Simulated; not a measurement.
CoW:
Space group Cmcm (No. 63); a = 2.656 Å, b = 9.539 Å, c = 4.038 Å, α = 90.00°, β = 90.00°, γ = 90.00°

```csv
atom,site,symmetry,x,y,z
W,4c,m2m,0.0000,0.3428,0.2500
Co,4c,m2m,0.0000,0.0730,0.2500
```
(The calculation used a cell of 4 atoms; values per cell refer to that cell.)

Relaxed at zero pressure with PBEsol in a plane-wave PAW code.

Task: The volume is raised by 6 % and shape and atoms relax at that volume. What pressure results, and how do the axes share the change?

Result: -15.6 GPa; a 1.9 %, b 2.0 %, c 2.1 %; the energy rises by 40 meV/atom.

Task: Give the new structure.

Result: 
Space group Cmcm (No. 63); a = 2.7062 Å, b = 9.7258 Å, c = 4.1212 Å, α = 90.00°, β = 90.00°, γ = 90.00°

| atom | site | symmetry | x | y | z |
|---|---|---|---|---|---|
| W | 4c | m2m | 0.0000 | 0.3442 | 0.2500 |
| Co | 4c | m2m | 0.0000 | 0.0736 | 0.2500 |

The phase is kept; no other phase was compared at this pressure.

The start of the workflow was typed in or built on a structure type; neither database checked (COD, Materials Project) lists it. Its standing as an ambient phase is unchecked. The cell was relaxed with PBEsol under the symmetry of its start; whether a distortion lowers the energy is not shown. The workflow began spin-polarised and lost its moments. Axis ratios of metals converge slowly with the k-mesh, so a and c are less sure than the volume. Spin–orbit coupling is left out wherever it is not named.

Potentials: the earlier of the program's two PAW sets. The files were generated under PBE; for other functionals the program regenerates the frozen cores, and for LDA and PBEsol the local potential too.
